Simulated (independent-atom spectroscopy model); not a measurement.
**X-ray reflectivity of AlN / TaN / B₄C / Ru / GaN**

Simulated: specular X-ray reflectivity by Parratt recursion with Névot-Croce roughness and Henke factors; no beam divergence or background; θ is the grazing angle of incidence, not 2θ. Photon energy 8047.8 eV; layers from the top.

```csv
layer,density (g/cm³),thickness (nm),roughness of its top (nm)
AlN,3.2,1.98,0.57
TaN,12.76,15.8,0.33
B₄C,2.37,1.59,0.18
Ru,10.61,1.71,0.16
GaN,6.15,substrate,0.45
```

(θ (°), log₁₀ R): (0.100, -0.01), (0.150, -0.02), (0.200, -0.02), (0.250, -0.03), (0.300, -0.05), (0.350, -0.07), (0.400, -0.12), (0.450, -0.27), (0.500, -0.83), (0.550, -1.53), (0.600, -1.36), (0.650, -1.45), (0.700, -2.02), (0.750, -3.52), (0.800, -2.03), (0.850, -1.85), (0.900, -2.09), (0.950, -2.70), (1.000, -2.59), (1.050, -2.23), (1.100, -2.19), (1.150, -2.39), (1.200, -2.75), (1.250, -2.76), (1.300, -2.52), (1.350, -2.48), (1.400, -2.67), (1.450, -3.07), (1.500, -3.13), (1.550, -2.86), (1.600, -2.81), (1.650, -3.03), (1.700, -3.55), (1.750, -3.65), (1.800, -3.28), (1.850, -3.21), (1.900, -3.45), (1.950, -4.12), (2.000, -4.38), (2.050, -3.80), (2.100, -3.68), (2.150, -3.88), (2.200, -4.51), (2.250, -5.64), (2.300, -4.44), (2.350, -4.19), (2.400, -4.29), (2.450, -4.73), (2.500, -6.08), (2.550, -5.28)

The reflectivity stays below one half from 0.5° on. Away from its ends the grid shows 9 minima deeper than 0.02 in log₁₀ R, and log₁₀ R is -5.3 at 2.55°.
